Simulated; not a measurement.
NbN (rock salt)

```xyz
2
Lattice="0.0000 2.2056 2.2056 2.2056 0.0000 2.2056 2.2056 2.2056 0.0000" Properties=species:S:1:pos:R:3 pbc="T T T"
N      0.0000     0.0000     0.0000
Nb     2.2056     2.2056     2.2056
```

The slice is a {111} plane (indices of the conventional cell) through the point (0.000, 0.000, 0.000) (fractional), spanned by u = [100] and v = [-1 2 0] in vectors of this cell: u (3.12 Å) and v (5.40 Å, at 90° to u). It covers one period; positions are fractions (u, v).

All values below come from r2SCAN (plane waves to 500 eV, PAW, scalar-relativistic). k mesh 18×18×18. Inside the PAW spheres the values are not all-electron values, and peaks at nuclei hang on which shells count as valence. NbN is run without spin polarisation. NbN was relaxed with its symmetry unable to fall. This is a high-temperature form of NbN.

Q: Predict the map of the electron localisation function (ELF) on the slice.

A: 
| v \ u | 0.00 | 0.12 | 0.25 | 0.38 | 0.50 | 0.62 | 0.75 | 0.88 |
|---|---|---|---|---|---|---|---|---|
| 0.96 | x | 0.69 | 0.76 | 0.32 | 0.16 | 0.32 | 0.76 | 0.69 |
| 0.86 | 0.78 | 0.71 | 0.41 | 0.15 | 0.14 | 0.15 | 0.41 | 0.71 |
| 0.75 | 0.16 | 0.17 | 0.17 | 0.17 | 0.16 | 0.17 | 0.17 | 0.17 |
| 0.64 | 0.14 | 0.15 | 0.41 | 0.71 | 0.78 | 0.71 | 0.41 | 0.15 |
| 0.54 | 0.16 | 0.32 | 0.76 | 0.69 | x | 0.69 | 0.76 | 0.32 |
| 0.43 | 0.15 | 0.25 | 0.70 | 0.78 | x | 0.78 | 0.70 | 0.25 |
| 0.32 | 0.14 | 0.14 | 0.27 | 0.50 | 0.58 | 0.50 | 0.27 | 0.14 |
| 0.21 | 0.31 | 0.28 | 0.19 | 0.14 | 0.14 | 0.14 | 0.19 | 0.28 |
| 0.11 | 0.80 | 0.80 | 0.58 | 0.18 | 0.14 | 0.18 | 0.58 | 0.80 |
| 0.00 | x | x | 0.77 | 0.35 | 0.17 | 0.35 | 0.77 | x |

Values: electron localisation function (ELF). Points within 0.4 Å of a nucleus are blanked (x), as the pseudised field means little there.
